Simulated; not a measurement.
Input:

Input:
```yaml
crystal:
  lattice:
    - [3.0536407192, 0.0, 0.0]
    - [-1.5268203596, 2.6445304369, 0.0]
    - [0.0, 0.0, 41.0]
  periodic: [true, true, false]
  atoms:
    - { symbol: H, position: [0.0, 0.0, 0.4111386705] }
    - { symbol: O, position: [0.0, 0.0, 0.4350175233] }
    - { symbol: Mo, position: [0.6666666667, 0.3333333333, 0.4701448451] }
    - { symbol: C, position: [0.0, 0.0, 0.5] }
    - { symbol: Mo, position: [0.3333333333, 0.6666666667, 0.5298551549] }
    - { symbol: O, position: [0.0, 0.0, 0.5649824767] }
    - { symbol: H, position: [0.0, 0.0, 0.5888613295] }
kpoints:
  mp_grid: { grid: [24, 24, 1] }
basis: { xc_grid: 2 }
hamiltonian:
  xc: pbe
  pseudopotentials: { kind: paw }
scf:
  occupations: { method: gaussian, width: 0.05 }
relax:
  f_tol: 0.005
  max_steps: 150
output:
  eigenvalues: true
  stress: true
  write_potential: true
  volumetric_format: []
```

Output (shortened):

```
WARN output.stress: scf.convergence.dr2_threshold = 2.5e-8 eV (the default of a walk held to its f_tol) is looser than the 7e-10 eV advised for a printed …
Pseudopotential: H, paw, valence charge 1
Pseudopotential: O, paw, valence charge 6
Pseudopotential: Mo, paw, valence charge 14
Pseudopotential: C, paw, valence charge 4
Functional definition: PBE
Crystal: 7 atoms, lattice volume = 331.093 Å³
Basis set: ecut = 420 eV, 6437 PW (Γ), exchange–correlation on 48×48×576 points (8 copies of the dense FFT grid, shifted against one another)
Bands: 30, of which v1, the nominal top of the filled ones, is band 23 counted from 1 (22 counted from 0)
Symmetry: 12 space group operations
Space group: P-3m1 (ITA 164), of the structure as read, at distance tolerance 6.9e-5 Å
k-points: 61 of 576
SCF 1 converged in 8 iterations: F = -11328.702395 eV  dr2 = 2.29e-9
relax step   1: F+E_penalty+E_count = -11328.70239474 eV  Δ(F+E_penalty+E_count) = +0.000e0 eV  max|allowed force component| = 4.981e-1 eV/Å  Δτ_max = 0.0000 Å  (8 SCF iters, dr2 threshold 6.25e-7 eV, accepted)
Crystal: 7 atoms, lattice volume = 331.093 Å³
SCF 2 converged in 6 iterations: F = -11328.721588 eV  dr2 = 8.85e-6
  Residual-converged pass: ⟨swp⟩=1.1  Hψ=2082  notcnv=0  max |occ|·‖R‖ = 7.1e-9 eV (tolerance 1.0e-8 eV)  dr2=8.85e-6  dr2_onsite=4.64e-8  max |Δocc| = 1.2e-9
relax step   2: F+E_penalty+E_count = -11328.72158812 eV  Δ(F+E_penalty+E_count) = -1.919e-2 eV  max|allowed force component| = 2.302e-1 eV/Å  Δτ_max = 0.0509 Å  (6 SCF iters, dr2 threshold 1.55e-5 eV, accepted)
Crystal: 7 atoms, lattice volume = 331.093 Å³
SCF 3 converged in 7 iterations: F = -11328.725304 eV  dr2 = 1.23e-9
relax step   3: F+E_penalty+E_count = -11328.72530444 eV  Δ(F+E_penalty+E_count) = -3.716e-3 eV  max|allowed force component| = 9.926e-2 eV/Å  Δτ_max = 0.0169 Å  (7 SCF iters, dr2 threshold 3.31e-6 eV, accepted)
Crystal: 7 atoms, lattice volume = 331.093 Å³
SCF 4 converged in 7 iterations: F = -11328.723634 eV  dr2 = 1.60e-9
relax step   4: F+E_penalty+E_count = -11328.72363423 eV  Δ(F+E_penalty+E_count) = +1.670e-3 eV  max|allowed force component| = 3.205e-1 eV/Å  Δτ_max = 0.0042 Å  (7 SCF iters, dr2 threshold 1.83e-6 eV, rejected (line search))
Crystal: 7 atoms, lattice volume = 331.093 Å³
SCF 5 converged in 6 iterations: F = -11328.725773 eV  dr2 = 4.86e-9
relax step   5: F+E_penalty+E_count = -11328.72577305 eV  Δ(F+E_penalty+E_count) = -4.686e-4 eV  max|allowed force component| = 4.195e-2 eV/Å  Δτ_max = 0.0021 Å  (6 SCF iters, accepted)
Crystal: 7 atoms, lattice volume = 331.093 Å³
SCF 6 converged in 7 iterations: F = -11328.725915 eV  dr2 = 3.91e-11
relax step   6: F+E_penalty+E_count = -11328.72591519 eV  Δ(F+E_penalty+E_count) = -1.421e-4 eV  max|allowed force component| = 8.136e-4 eV/Å  Δτ_max = 0.0027 Å  (7 SCF iters, dr2 threshold 3.14e-7 eV, accepted)
Crystal: 7 atoms, lattice volume = 331.093 Å³
SCF 7 converged in 2 iterations: F = -11328.725915 eV  dr2 = 1.15e-10
relax step   7: F+E_penalty+E_count = -11328.72591519 eV  Δ(F+E_penalty+E_count) = +1.492e-10 eV  max|allowed force component| = 8.214e-4 eV/Å  Δτ_max = 0.0000 Å  (2 SCF iters, accepted)
WARN: The output density's exchange-correlation potential varies sharply where the density is thin …
SCF converged after 2 iterations
Stability not checked: this state was not tested for a lower state beside it, because too few of the mixer's solves of this state at the end of the SCF gave a …
Free energy (F): -11328.725915 eV
Harris-Foulkes:  -11328.725915 eV  (|F-HF|=5.46e-11)
Internal energy: -11328.723909 eV  (E = F + TS)
E sigma→0 (E₀):  -11328.724912 eV
Entropy (-TS):   -0.002006 eV (-0.287 meV/atom)
Fermi energy:    -1.753387 eV
--- Per-component energies (eV) ---
  E_band       = -996.510430
  E_kinetic    = 1348.451648
  E_local      = -195264.508028  (includes V_loc(G=0)·N_el)
  E_nonlocal   = 412.226562
  E_hartree    = 96800.443232
  E_xc         = -578.855565
  E_vxc        = -726.867818  (∫ρ·V_xc dr)
  E_paw        = -6818.764983  (= ΣΔE_a)
  E_vpaw       = -366.701389  (= ΣTr[D̂ρ^β])
  E_aug_tail   = 0.002554  (compensation charges beyond the density's cutoff)
  E_ewald      = 92772.280670
  E_smearing   = -0.002006  (= −TS)
  E_closure    = 0.000000  (closes the sum)
  Σ components = -11328.725915   (vs F -11328.725915, Δ=0.00e0)
--- Forces (eV/Å), atoms counted from 1 ---
  atom   1  H      0.00000000     0.00000000    -0.00064670
  atom   2  O      0.00000000     0.00000000    -0.00010506
  atom   3  Mo     0.00000000     0.00000000     0.00082136
  atom   4  C      0.00000000     0.00000000     0.00000000
  atom   5  Mo     0.00000000     0.00000000    -0.00082136
  atom   6  O      0.00000000     0.00000000     0.00010506
  atom   7  H      0.00000000     0.00000000     0.00064670
  max |Σ_I F_I| component: 1.42e-17 eV/Å
--- 2D stress c σ (N/m, compression-positive) ---
       -4.838543       0.000000       0.000000
        0.000000      -4.838543       0.000000
        0.000000       0.000000       0.000000
  P = ½ c Tr σ = -4.8385 N/m
--- Band table (eV; the first three rows and the last of 61) ---
  k-point 0: bands = ["-63.7710", "-63.6986", "-38.2146", "-37.7280", "-37.5710", "-37.5710", "-37.5130", "-37.5130", "-23.3729", "-23.3452", "-14.8564", "-11.9473", "-10.8014", "-7.7389", "-7.1643", "-7.1643", "-6.7257", "-6.7257", "-6.1446", "-6.1446", …
  k-point 1: bands = ["-63.7696", "-63.6978", "-38.2117", "-37.7300", "-37.5792", "-37.5743", "-37.5220", "-37.5141", "-23.3660", "-23.3394", "-14.8354", "-11.9300", "-10.8114", "-7.7281", "-7.2190", "-7.1396", "-6.7526", "-6.7247", "-6.1779", "-6.1772", …
  k-point 2: bands = ["-63.7656", "-63.6954", "-38.2029", "-37.7375", "-37.6019", "-37.5838", "-37.5480", "-37.5176", "-23.3461", "-23.3224", "-14.7743", "-11.8809", "-10.8400", "-7.6972", "-7.3706", "-7.0672", "-6.8299", "-6.7237", "-6.2735", "-6.2692", …
  k-point 60: bands = ["-63.6629", "-63.6629", "-38.0568", "-38.0241", "-38.0241", "-37.8725", "-37.7270", "-37.7270", "-22.9512", "-22.9476", "-13.6967", "-11.2105", "-11.1330", "-8.8227", "-8.8227", "-7.8481", "-7.8481", "-6.8437", "-6.8437", "-6.4487", …
  ° read free of the cell's end (the report's vacuum.weakly_bound_levels)
--- Relaxed structure (7 steps of the walk, 6 accepted, 0 SCFs on fresh bases) ---
  F+E_penalty+E_count = -11328.72591519 eV   max|allowed force component| = 8.214e-4 eV/Å
  cell:  # Å, volume = 331.0933 Å³
    - [3.0536407192243735, 0.0, 0.0]
    - [-1.5268203596121868, 2.6445304368788918, 0.0]
    - [0.0, 0.0, 41.0]
  atoms:
    - { symbol: H, position: [0.0, 0.0, 0.41189743969685133] }
    - { symbol: O, position: [0.0, 0.0, 0.43572936327382206] }
    - { symbol: Mo, position: [0.6666666666666667, 0.3333333333333333, 0.4710146163775003] }
    - { symbol: C, position: [0.0, 0.0, 0.49999999999999994] }
    - { symbol: Mo, position: [0.3333333333333333, 0.6666666666666667, 0.5289853836224996] }
    - { symbol: O, position: [0.0, 0.0, 0.5642706367261778] }
    - { symbol: H, position: [0.0, 0.0, 0.5881025603031487] }
```

Cost: roughly 4 core-minutes on shared cores.

This run is a variant of the relaxed cell: strain +2 % along x, +2 % along y, atoms relaxed.

The layer was typed in or built on a layer type; whether it exists free-standing was not checked. The strained cell keeps its size and symmetry.

Potentials: the later of the program's two PAW sets.

The program is a plane-wave DFT code.
